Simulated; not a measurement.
## Property card for two-dimensional SrTi2O5

SrTi2O5:
```xyz
8
Lattice="3.8197 0.0000 0.0000 0.0000 3.8197 0.0000 0.0000 0.0000 34.0000" Properties=species:S:1:pos:R:3 pbc="T T F"
Ti     0.0000     0.0000    15.1214
O      1.9098     0.0000    15.0390
O      0.0000     1.9098    15.0390
Sr     1.9098     1.9098    17.0000
O      0.0000     0.0000    17.0000
Ti     0.0000     0.0000    18.8786
O      1.9098     0.0000    18.9610
O      0.0000     1.9098    18.9610
```
The layer is periodic in x and y and isolated along z.

Method: r²SCAN+D4 (plane waves, PAW). Lattice and atoms are relaxed at this level; other levels are named.

### Structure

* **In-plane lattice**: a = 3.820 Å
* **Distance between the outermost nuclei**: 3.92 Å

### Electronic structure

* **Band gap**: 1.55 eV (indirect)
* **Valence-band maximum**: at M
* **Conduction-band minimum**: at Γ, within the numerical noise (the band starts out almost flat towards X)
* **Ionisation potential (Kohn–Sham)**: 5.17 eV
* **Electron affinity (Kohn–Sham)**: 3.62 eV
* **Hole effective mass, in the valley at M**: 0.92 mₑ
* **Electron effective mass with spin–orbit coupling, in the valley at Γ**: 1.0 mₑ
* **Hole effective mass with spin–orbit coupling, in the valley at M**: 0.92 mₑ
* **Gap with spin–orbit coupling**: 1.54 eV
* **HSE06 gap on the r²SCAN+D4 cell**: 2.67 eV
* **HSE06 ionisation potential**: 5.86 eV

### Charges

* **Bader charges**: Ti +2.31, O -1.27 to -1.24, Sr +1.61 e

Space group P4/mmm (perovskite (001) sheet AB2X5). The layer was typed in or built on a layer type; whether it exists free-standing was not checked. The r²SCAN+D4 relaxation kept the symmetry of its start; its stability against distortions is not shown here. No spin polarisation was allowed. Scalar-relativistic: spin–orbit coupling is off unless named, which matters more the heavier the elements.

Potentials: the later of the program's two PAW sets.
